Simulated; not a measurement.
A starting guess for SiW:

```yaml
crystal:
  lattice:
    - [4.06524, 0.00000, 0.00000]
    - [-2.03262, 3.52060, 0.00000]
    - [0.00000, 0.00000, 5.66594]
  atoms:
    - { symbol: W, position: [0.00000, 0.00000, 0.00000] }
    - { symbol: W, position: [0.00000, 0.00000, 0.50000] }
    - { symbol: Si, position: [0.33333, 0.66667, 0.25000] }
    - { symbol: Si, position: [0.66667, 0.33333, 0.75000] }
```

Question: What pressure does DFT-PBE with PAW potentials find here?

Answer: -22.4 GPa.

Question: Cell and atoms are relaxed under the start's symmetry. What changes?

Answer: The volume shrinks by 26.1 % and the energy changes by -750 meV/atom; space group P6_3/mmc. Structure at the end of this first relaxation, on a coarse k-mesh:
```yaml
crystal:
  lattice:
    - [3.12582, 0.00000, 0.00000]
    - [-1.56291, 2.70704, 0.00000]
    - [0.00000, 0.00000, 7.08087]
  atoms:
    - { symbol: W, position: [0.00000, 0.00000, 0.00000] }
    - { symbol: W, position: [0.00000, 0.00000, 0.50000] }
    - { symbol: Si, position: [0.33333, 0.66667, 0.25000] }
    - { symbol: Si, position: [0.66667, 0.33333, 0.75000] }
```

A made-up cell: these elements were put on the sites of a structure type; neither database checked (COD, Materials Project) lists it. Whether it is the stable phase at ambient conditions was not checked. The cell was relaxed with PBE under the symmetry of its start; whether a distortion lowers the energy is not shown. The run is not spin-polarised. Spin–orbit coupling is left out wherever it is not named.

Potentials: the later of the program's two PAW sets.
